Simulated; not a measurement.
Crystals of one structure type (zinc blende), relaxed and computed with an electronic-structure code at the PBE level (PAW).

```csv
crystal,a (Å),gap (eV),ΔH_f (eV/atom),B₀ by P(V) fit (GPa),electron conductivity mass (mₑ)
BN,3.624,4.46,-1.17,371,0.39
AlN,(withheld),(withheld),(withheld),(withheld),(withheld)
GaN,4.549,1.54,-0.43,171,0.14
LaN,5.613,1.17,-1.22,86.1,0.40
```

Problem. Fill in the missing entries.

Solution. 
- AlN, a (Å): 4.403
- AlN, gap (eV): 3.31
- AlN, ΔH_f (eV/atom): -1.34
- AlN, B₀ by P(V) fit (GPa): 193
- AlN, electron conductivity mass (mₑ): 0.37

Typed or built starts, not in the databases checked: LaN, zinc blende. All cells were relaxed under the symmetry of their starts (and spin orders); stability against distortions was not tested throughout. Spin–orbit coupling is left out wherever it is not named.

Potentials: the earlier of the program's two PAW sets.

Formation energies count from the lowest solids of the elements computed at the same level, not from gases.
